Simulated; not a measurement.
A run. Input:

Input:
```yaml
crystal:
  lattice:
    - [4.8544681544, 2.8027284957, 8.3143073433]
    - [-4.8544681544, 2.8027284957, 8.3143073433]
    - [0.0, -5.6054569915, 8.3143073433]
  atoms:
    - { symbol: La, position: [0.8574025784, 0.8574025784, 0.8574025784] }
    - { symbol: La, position: [0.1425974216, 0.1425974216, 0.1425974216] }
    - { symbol: La, position: [0.6425974216, 0.6425974216, 0.6425974216] }
    - { symbol: La, position: [0.3574025784, 0.3574025784, 0.3574025784] }
    - { symbol: S, position: [0.0325882336, 0.4674117664, 0.75] }
    - { symbol: S, position: [0.9674117665, 0.5325882336, 0.25] }
    - { symbol: S, position: [0.75, 0.0325882336, 0.4674117665] }
    - { symbol: S, position: [0.25, 0.9674117665, 0.5325882336] }
    - { symbol: S, position: [0.4674117664, 0.75, 0.0325882335] }
    - { symbol: S, position: [0.5325882335, 0.25, 0.9674117665] }
    - { symbol: O, position: [0.0057739671, 0.6164556874, 0.7722339868] }
    - { symbol: O, position: [0.9942260329, 0.3835443126, 0.2277660132] }
    - { symbol: O, position: [0.7722339868, 0.0057739671, 0.6164556874] }
    - { symbol: O, position: [0.2277660132, 0.9942260329, 0.3835443126] }
    - { symbol: O, position: [0.6164556874, 0.7722339868, 0.0057739671] }
    - { symbol: O, position: [0.3835443126, 0.2277660132, 0.9942260329] }
    - { symbol: O, position: [0.7277660132, 0.8835443126, 0.4942260329] }
    - { symbol: O, position: [0.2722339868, 0.1164556874, 0.5057739671] }
    - { symbol: O, position: [0.8835443126, 0.4942260329, 0.7277660132] }
    - { symbol: O, position: [0.1164556874, 0.5057739671, 0.2722339868] }
    - { symbol: O, position: [0.4942260329, 0.7277660132, 0.8835443126] }
    - { symbol: O, position: [0.5057739671, 0.2722339868, 0.1164556874] }
    - { symbol: O, position: [0.9415339421, 0.684352076, 0.099158404] }
    - { symbol: O, position: [0.0584660579, 0.315647924, 0.900841596] }
    - { symbol: O, position: [0.099158404, 0.9415339421, 0.684352076] }
    - { symbol: O, position: [0.900841596, 0.0584660579, 0.315647924] }
    - { symbol: O, position: [0.684352076, 0.099158404, 0.9415339421] }
    - { symbol: O, position: [0.315647924, 0.900841596, 0.0584660579] }
    - { symbol: O, position: [0.400841596, 0.815647924, 0.5584660579] }
    - { symbol: O, position: [0.599158404, 0.184352076, 0.4415339421] }
    - { symbol: O, position: [0.815647924, 0.5584660579, 0.400841596] }
    - { symbol: O, position: [0.184352076, 0.4415339421, 0.599158404] }
    - { symbol: O, position: [0.5584660579, 0.400841596, 0.815647924] }
    - { symbol: O, position: [0.4415339421, 0.599158404, 0.184352076] }
kpoints:
  mp_grid: { grid: [4, 4, 4] }
basis: { xc_grid: 2 }
hamiltonian:
  xc: pbe
  pseudopotentials: { kind: paw }
scf:
  occupations: { method: gaussian, width: 0.01 }
relax:
  f_tol: 0.01
  max_steps: 60
  cell: { stress_tol: 0.015 }
output: { eigenvalues: true }
```

Output (shortened):

```
Pseudopotential: La, paw, valence charge 11
Pseudopotential: S, paw, valence charge 6
Pseudopotential: O, paw, valence charge 6
Functional definition: PBE
Crystal: 34 atoms, lattice volume = 678.735 Å³
Basis set: ecut = 420 eV, 13263 PW (Γ), exchange–correlation on 144×144×144 points (8 copies of the dense FFT grid, shifted against one another)
Bands: 146, of which v1, the nominal top of the filled ones, is band 112 counted from 1 (111 counted from 0)
Symmetry: 12 space group operations
Space group: R-3c (ITA 167), of the structure as read, at distance tolerance 8.8e-5 Å
k-points: 13 of 64
SCF 1 converged in 8 iterations: F = -44044.767467 eV  dr2 = 3.46e-8
relax step   1: F+E_penalty+E_count = -44044.76746701 eV  Δ(F+E_penalty+E_count) = +0.000e0 eV  max|allowed force component| = 2.802e-3 eV/Å  Δτ_max = 0.0000 Å  P = +0.015 GPa  Ω = 678.735 Å³  (8 SCF iters, dr2 threshold 1.00e-7 eV, accepted)
Crystal: 34 atoms, lattice volume = 679.096 Å³
SCF 2 converged in 7 iterations: F = -44044.766585 eV  dr2 = 2.39e-9
relax step   2: F+E_penalty+E_count = -44044.76658476 eV  Δ(F+E_penalty+E_count) = +8.823e-4 eV  max|allowed force component| = 4.475e-3 eV/Å  Δτ_max = 0.0015 Å  P = -0.009 GPa  Ω = 679.096 Å³  energy of the carried Pulay correction = -9.669e-4 eV  (7 SCF …
Crystal: 34 atoms, lattice volume = 679.160 Å³
Basis set: ecut = 420 eV, 13269 PW (Γ), exchange–correlation on 144×144×144 points (8 copies of the dense FFT grid, shifted against one another)
SCF 3 converged in 9 iterations: F = -44044.766477 eV  dr2 = 5.00e-12
relax step   3: F+E_penalty+E_count = -44044.76647698 eV  Δ(F+E_penalty+E_count) = +1.078e-4 eV  max|allowed force component| = 2.378e-3 eV/Å  Δτ_max = 0.0022 Å  P = -0.003 GPa  Ω = 679.160 Å³  energy of the carried Pulay correction = -1.141e-3 eV  (9 SCF iters, accepted)
Crystal: 34 atoms, lattice volume = 679.389 Å³
Basis set: ecut = 420 eV, 13281 PW (Γ), exchange–correlation on 144×144×144 points (8 copies of the dense FFT grid, shifted against one another)
SCF 4 converged in 10 iterations: F = -44044.765924 eV  dr2 = 1.97e-12
relax step   4: F+E_penalty+E_count = -44044.76592385 eV  Δ(F+E_penalty+E_count) = +5.531e-4 eV  max|allowed force component| = 1.243e-3 eV/Å  Δτ_max = 0.0037 Å  P = -0.005 GPa  Ω = 679.389 Å³  energy of the carried Pulay correction = -1.754e-3 eV  (10 SCF iters, accepted)
Crystal: 34 atoms, lattice volume = 679.389 Å³
SCF 5 converged in 6 iterations: F = -44044.767960 eV  dr2 = 1.22e-11
relax step   5: F+E_penalty+E_count = -44044.76795951 eV  Δ(F+E_penalty+E_count) = -2.036e-3 eV  max|allowed force component| = 1.199e-3 eV/Å  Δτ_max = 0.0000 Å  P =  0.000 GPa  Ω = 679.389 Å³  stress off target by 5.12e-3 GPa  SCF on the basis re-selected at …
SCF converged after 6 iterations
Free energy (F): -44044.767960 eV
Harris-Foulkes:  -44044.767960 eV  (|F-HF|=1.46e-11)
Internal energy: -44044.767960 eV  (E = F + TS)
E sigma→0 (E₀):  -44044.767960 eV
Fermi energy:    3.378799 eV
--- Per-component energies (eV) ---
  E_band       = -1727.336251
  E_kinetic    = 5703.579898
  E_local      = -19303.426138  (includes V_loc(G=0)·N_el)
  E_nonlocal   = 1693.967857
  E_hartree    = 7361.849258
  E_xc         = -2914.886903
  E_vxc        = -3380.647214  (∫ρ·V_xc dr)
  E_paw        = -29078.160179  (= ΣΔE_a)
  E_vpaw       = -1164.568244  (= ΣTr[D̂ρ^β])
  E_aug_tail   = 0.059185  (compensation charges beyond the density's cutoff)
  E_ewald      = -7507.750939
  E_smearing   =  0.000000  (= −TS)
  E_closure    =  0.000000  (closes the sum)
  Σ components = -44044.767960   (vs F -44044.767960, Δ=0.00e0)
--- Forces (eV/Å), atoms counted from 1 ---
  atom   1  La     0.00000000     0.00000000     0.00114319
  atom   2  La     0.00000000     0.00000000    -0.00114319
  atom   3  La     0.00000000     0.00000000    -0.00114319
  atom   4  La     0.00000000     0.00000000     0.00114319
  atom   5  S     -0.00023662     0.00000000     0.00000000
  atom   6  S      0.00023662     0.00000000     0.00000000
  atom   7  S      0.00011831    -0.00020492     0.00000000
  atom   8  S     -0.00011831     0.00020492     0.00000000
  atom   9  S      0.00011831     0.00020492     0.00000000
  atom  10  S     -0.00011831    -0.00020492     0.00000000
  atom  11  O      0.00099119     0.00051812    -0.00119850
  atom  12  O     -0.00099119    -0.00051812     0.00119850
  atom  13  O     -0.00094430     0.00059934    -0.00119850
  atom  14  O      0.00094430    -0.00059934     0.00119850
  atom  15  O     -0.00004690    -0.00111746    -0.00119850
  atom  16  O      0.00004690     0.00111746     0.00119850
  atom  17  O     -0.00004690     0.00111746     0.00119850
  atom  18  O      0.00004690    -0.00111746    -0.00119850
  atom  19  O      0.00099119    -0.00051812     0.00119850
  atom  20  O     -0.00099119     0.00051812    -0.00119850
  atom  21  O     -0.00094430    -0.00059934     0.00119850
  atom  22  O      0.00094430     0.00059934    -0.00119850
  atom  23  O      0.00058849    -0.00052013    -0.00033936
  atom  24  O     -0.00058849     0.00052013     0.00033936
  atom  25  O      0.00015620     0.00076971    -0.00033936
  atom  26  O     -0.00015620    -0.00076971     0.00033936
  atom  27  O     -0.00074469    -0.00024958    -0.00033936
  atom  28  O      0.00074469     0.00024958     0.00033936
  atom  29  O     -0.00074469     0.00024958     0.00033936
  atom  30  O      0.00074469    -0.00024958    -0.00033936
  atom  31  O      0.00058849     0.00052013     0.00033936
  atom  32  O     -0.00058849    -0.00052013    -0.00033936
  atom  33  O      0.00015620    -0.00076971     0.00033936
  atom  34  O     -0.00015620     0.00076971    -0.00033936
  max |Σ_I F_I| component: 2.17e-19 eV/Å
--- Stress (GPa, compression-positive) ---
       -0.003058       0.000000       0.000000
        0.000000      -0.003058       0.000000
        0.000000       0.000000       0.005117
  P = ⅓ Tr σ = -0.0003 GPa (-0.003 kbar)
--- Band table (eV; the first three rows and the last of 13) ---
  k-point 0: bands = ["-29.0415", "-29.0393", "-29.0393", "-29.0386", "-21.4665", "-21.4614", "-21.4614", "-21.4439", "-21.4439", "-21.4285", "-17.4663", "-17.4663", "-17.4572", "-17.4422", "-17.4422", "-17.4374", "-17.4317", "-17.4021", "-17.4021", …
  k-point 1: bands = ["-29.0411", "-29.0395", "-29.0393", "-29.0388", "-21.4666", "-21.4577", "-21.4545", "-21.4466", "-21.4452", "-21.4352", "-17.4604", "-17.4558", "-17.4549", "-17.4410", "-17.4374", "-17.4298", "-17.4070", "-17.4055", "-17.3996", …
  k-point 2: bands = ["-29.0402", "-29.0402", "-29.0391", "-29.0391", "-21.4574", "-21.4574", "-21.4504", "-21.4504", "-21.4452", "-21.4452", "-17.4501", "-17.4501", "-17.4437", "-17.4437", "-17.4350", "-17.4350", "-17.3856", "-17.3856", "-17.3766", …
  k-point 12: bands = ["-29.0404", "-29.0404", "-29.0389", "-29.0389", "-21.4527", "-21.4527", "-21.4527", "-21.4527", "-21.4477", "-21.4477", "-17.4456", "-17.4456", "-17.4456", "-17.4456", "-17.4443", "-17.4443", "-17.3700", "-17.3700", "-17.3700", …
--- Relaxed structure (4 steps of the walk, 4 accepted, 1 SCFs on fresh bases) ---
  F+E_penalty+E_count = -44044.76795951 eV   max|allowed force component| = 1.199e-3 eV/Å   (the final SCF, on the basis selected at the relaxed cell)
  cell:  # Å, volume = 679.3887 Å³
    - [4.851637405443082, 2.801094162026318, 8.332033877976597]
    - [-4.851637405443082, 2.801094162026318, 8.332033877976597]
    - [0.0, -5.602188324102744, 8.332033877959752]
  atoms:
    - { symbol: La, position: [0.8572147082491028, 0.8572147082491028, 0.8572147082491026] }
    - { symbol: La, position: [0.14278529175089716, 0.14278529175089716, 0.14278529175089716] }
    - { symbol: La, position: [0.6427852917508975, 0.6427852917508975, 0.6427852917508974] }
    - { symbol: La, position: [0.35721470824910295, 0.35721470824910284, 0.3572147082491028] }
    - { symbol: S, position: [0.03256752599353374, 0.4674324740064666, 0.75] }
    - { symbol: S, position: [0.9674324740064666, 0.5325675259935335, 0.2500000000000001] }
    - { symbol: S, position: [0.75, 0.032567525993533464, 0.4674324740064663] }
    - { symbol: S, position: [0.2500000000000001, 0.9674324740064666, 0.5325675259935336] }
    - { symbol: S, position: [0.4674324740064666, 0.75, 0.03256752599353363] }
    - { symbol: S, position: [0.5325675259935335, 0.2500000000000001, 0.9674324740064664] }
    - { symbol: O, position: [0.005959900289269071, 0.6167374916934123, 0.7713529647298434] }
    - { symbol: O, position: [0.9940400997107309, 0.3832625083065878, 0.22864703527015673] }
    - { symbol: O, position: [0.7713529647298432, 0.005959900289269127, 0.6167374916934122] }
    - { symbol: O, position: [0.22864703527015695, 0.994040099710731, 0.38326250830658787] }
    - { symbol: O, position: [0.6167374916934123, 0.7713529647298433, 0.005959900289269016] }
    - { symbol: O, position: [0.38326250830658787, 0.2286470352701569, 0.994040099710731] }
    - { symbol: O, position: [0.7286470352701568, 0.8832625083065879, 0.49404009971073093] }
    - { symbol: O, position: [0.2713529647298433, 0.11673749169341224, 0.505959900289269] }
    - { symbol: O, position: [0.8832625083065877, 0.4940400997107308, 0.7286470352701566] }
    - { symbol: O, position: [0.11673749169341222, 0.505959900289269, 0.2713529647298431] }
    - { symbol: O, position: [0.49404009971073104, 0.7286470352701567, 0.8832625083065877] }
    - { symbol: O, position: [0.505959900289269, 0.27135296472984316, 0.11673749169341219] }
    - { symbol: O, position: [0.9412402331940632, 0.6841224139252463, 0.09896499420469318] }
    - { symbol: O, position: [0.058759766805936975, 0.3158775860747538, 0.9010350057953069] }
    - { symbol: O, position: [0.09896499420469312, 0.9412402331940632, 0.6841224139252463] }
    - { symbol: O, position: [0.9010350057953069, 0.05875976680593681, 0.31587758607475364] }
    - { symbol: O, position: [0.6841224139252464, 0.09896499420469307, 0.941240233194063] }
    - { symbol: O, position: [0.3158775860747539, 0.901035005795307, 0.05875976680593692] }
    - { symbol: O, position: [0.40103500579530704, 0.8158775860747537, 0.5587597668059368] }
    - { symbol: O, position: [0.5989649942046931, 0.18412241392524642, 0.4412402331940632] }
    - { symbol: O, position: [0.8158775860747538, 0.558759766805937, 0.40103500579530704] }
    - { symbol: O, position: [0.18412241392524648, 0.4412402331940633, 0.5989649942046931] }
    - { symbol: O, position: [0.5587597668059369, 0.401035005795307, 0.8158775860747536] }
    - { symbol: O, position: [0.44124023319406325, 0.5989649942046931, 0.1841224139252463] }
```

Cost: roughly 13 core-minutes on shared cores.

The workflow started from a Materials Project entry (that database holds measured and hypothetical structures alike); the Crystallography Open Database copy checked does not list it. Its standing as an ambient phase is unchecked. The PBE relaxation kept the symmetry of its start; whether a distortion lowers the energy is not shown. Spin–orbit coupling is left out wherever it is not named.

Potentials: the later of the program's two PAW sets.

The program is a plane-wave DFT code.
